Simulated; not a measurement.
Values for one crystal, relaxed and computed with an electronic-structure code at the r²SCAN level (PAW); other levels are named.

- Volume per atom: 21.35 Å³
- Electronic character: metallic (no gap)
- Mechanical stability: unstable (C has a negative eigenvalue)
- Gap with spin–orbit coupling: none (metallic)
- Formation energy from the elements (no fitted shifts): 0.92 eV/atom
- Pressure derivative B′: 4.8
- Elastic constants (relaxed ions, GPa): C11 = 277, C12 = 39.1, C44 = -58.9

Question: Pick the material that matches.
(A) Si2Mo, MoSi2 or CaC2 type
(B) GaSb, rock salt
(C) TeMo, rock salt
(D) TiC, rock salt

Answer: C, TeMo, rock salt

Space group Fm-3m (rock salt). The start of the workflow was typed in or built on a structure type; neither database checked (COD, Materials Project) lists it. It is a hypothetical cell. The cell was relaxed with r²SCAN under the symmetry of its start. The run is not spin-polarised. Its formation energy is positive at this level, so it is unstable against the elements, and its negative C44 means that it isn't even metastable: a small shear lowers its energy. As this level gives no gap, shear constants depend on the k-mesh and smearing (Fermi–Dirac, 0.1 eV here). On the denser mesh and wider smearing of the elastic run this cell carries a stress of 0.6 GPa. The references are the lowest solids computed at this level, not always the standard phases. Scalar-relativistic: spin–orbit coupling is off unless named, which matters more the heavier the elements.

Potentials: the earlier of the program's two PAW sets. The files were generated under PBE; for other functionals the program regenerates the frozen cores, and for LDA and PBEsol the local potential too.
